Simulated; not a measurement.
Ge₂Sb₂Te₅:
```yaml
crystal:
  lattice:
    - [2.12022, 1.22411, 17.52552]
    - [-2.12022, 1.22411, 17.52552]
    - [0.00000, -2.44822, 17.52552]
  atoms:
    - { symbol: Te, position: [0.00000, 0.00000, 0.00000] }
    - { symbol: Ge, position: [0.69931, 0.69931, 0.69931] }
    - { symbol: Te, position: [0.39780, 0.39780, 0.39780] }
    - { symbol: Sb, position: [0.10298, 0.10298, 0.10298] }
    - { symbol: Te, position: [0.80207, 0.80207, 0.80207] }
    - { symbol: Te, position: [0.19793, 0.19793, 0.19793] }
    - { symbol: Sb, position: [0.89702, 0.89702, 0.89702] }
    - { symbol: Te, position: [0.60220, 0.60220, 0.60220] }
    - { symbol: Ge, position: [0.30069, 0.30069, 0.30069] }
```

Relaxed with r²SCAN+D4.

**Question.** Give charges and volumes of the independent atoms from Bader basins, r²SCAN+D4 in a plane-wave PAW code.

**Answer.** 

| atom | Bader charge (e) | Bader volume (Å³) |
|---|---|---|
| Te1 | -0.44 | 33.0 |
| Ge2 | +0.44 | 20.2 |
| Te3 | -0.46 | 33.4 |
| Sb4 | +0.60 | 25.5 |
| Te5 | -0.36 | 40.9 |

Space group R-3m. The start of the workflow was typed in or built on a structure type; neither database checked (COD, Materials Project) lists it. It is not the phase usual at ambient conditions (space group No. 164). The r²SCAN+D4 relaxation kept the symmetry of its start; its stability against distortions is not shown here. Scalar-relativistic: spin–orbit coupling is off unless named, which matters more the heavier the elements.

Potentials: the later of the program's two PAW sets.
